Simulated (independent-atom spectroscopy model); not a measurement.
**Mo: calculated X-ray and electron spectroscopy data**

Density 10.22 g/cm³ (nominal value); formula mass 96.0 g/mol; mass fractions Mo 100.0 %.

**Electron mean free paths.** Computed with TPP-2M (inelastic) and free-atom Dirac partial waves (elastic, transport); the effective attenuation length for overlayers is L = λ(1 − 0.738 ω) with albedo ω = λ/(λ + λ_tr). The TPP-2M gap parameter is set to 0, which shortens the paths if the solid is an insulator. Both formulas are extrapolated above 2 keV.

TPP-2M valence count per formula unit: 6; free-electron plasmon energy 23.0 eV.

```tsv
energy (eV)	inelastic λ (nm)	elastic (nm)	transport (nm)	albedo	attenuation length (nm)
100	0.468	0.165	0.609	0.435	0.318
205	0.600	0.261	0.834	0.418	0.415
300	0.737	0.326	1.04	0.415	0.511
700	1.28	0.505	2.20	0.369	0.935
1400	2.14	0.723	4.96	0.302	1.67
1550	2.32	0.763	5.64	0.291	1.82
2000	2.83	0.878	7.87	0.264	2.27
5000	5.91	1.51	28.8	0.170	5.17
```

**Photon attenuation.** Computed as the mass-weighted sum of elemental attenuation coefficients from the Elam tables.

```tsv
hν (keV)	μ/ρ (cm²/g)	half-value layer (mm)	photo (%)	coherent (%)	incoherent (%)
5	545.0	0.00124	99.3	0.7	0.0
9.42	100.7	0.00673	97.6	2.4	0.1
30	28.10	0.0241	97.6	2.0	0.4
80	1.962	0.346	88.1	5.8	6.1
150	0.4208	1.61	64.9	8.9	26.2
345	0.1194	5.68	20.8	6.5	72.7
356	0.1159	5.85	19.6	6.3	74.1
514	0.08682	7.81	10.0	4.1	85.9
661.7	0.07393	9.17	6.3	2.9	90.8
```

**Photoelectron survey.** Simulated without chemical shifts from Dirac-Slater cross sections, dipole angular factors and TPP-2M paths; analyser transmission is flat. The TPP-2M gap parameter is set to 0, which shortens the paths if the solid is an insulator. Listed are full shells bound by more than 14 eV, with kinetic energy above 150 eV and area above 1 % of the strongest (a doublet is listed only if both partners pass the cuts on binding and kinetic energy, and then whole if its stronger partner passes 1 %); Auger lines and the 2s levels of N, O and F are left out, and shallow levels are bands in real solids.

Conditions: photon energy 1486.7 eV, 54.7° between source and analyser.

```csv
binding energy (eV),assignment,relative intensity
35.5,Mo 4p3/2,17.2
37.6,Mo 4p1/2,8.9
63.2,Mo 4s,8.7
227.9,Mo 3d5/2,100.0
231.1,Mo 3d3/2,68.8
394.0,Mo 3p3/2,97.3
411.6,Mo 3p1/2,49.0
506.3,Mo 3s,35.9
```

**Electron mean free paths.** Computed with TPP-2M (inelastic) and free-atom Dirac partial waves (elastic, transport); the effective attenuation length for overlayers is L = λ(1 − 0.738 ω) with albedo ω = λ/(λ + λ_tr). The TPP-2M gap parameter is set to 0, which shortens the paths if the solid is an insulator. Both formulas are extrapolated above 2 keV.

TPP-2M valence count per formula unit: 6; free-electron plasmon energy 23.0 eV.

```csv
energy (eV),inelastic λ (nm),elastic (nm),transport (nm),albedo,attenuation length (nm)
100,0.468,0.165,0.609,0.435,0.318
479,0.989,0.417,1.52,0.395,0.701
700,1.28,0.505,2.20,0.369,0.935
760,1.36,0.527,2.41,0.361,0.999
1400,2.14,0.723,4.96,0.302,1.67
3000,3.90,1.11,13.7,0.221,3.26
8000,8.73,2.05,58.8,0.129,7.89
10000,10.5,2.38,82.5,0.113,9.65
```
